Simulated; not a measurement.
In DFT-PBEsol with PAW potentials, GaSb in the hexagonal phase (P6_222; Ga on 3d, Sb on 3c) relaxes to a = 4.345 Å, c = 9.413 Å. Its formation energy from the elements is -0.009 eV/atom, with no fitted shifts.

Electronic character: metallic (no gap).

The start of the workflow was typed in or built on a structure type; neither database checked (COD, Materials Project) lists it. It is not the phase usual at ambient conditions (space group No. 216). Symmetry was held in the PBEsol relaxation; its stability against distortions is not shown here. A small band overlap can be real or an error of a semilocal functional. The references are the lowest solids computed at this level, not always the standard phases. Scalar-relativistic: spin–orbit coupling is off unless named, which matters more the heavier the elements.

Potentials: the earlier of the program's two PAW sets. The files were generated under PBE; for other functionals the program regenerates the frozen cores, and for LDA and PBEsol the local potential too.
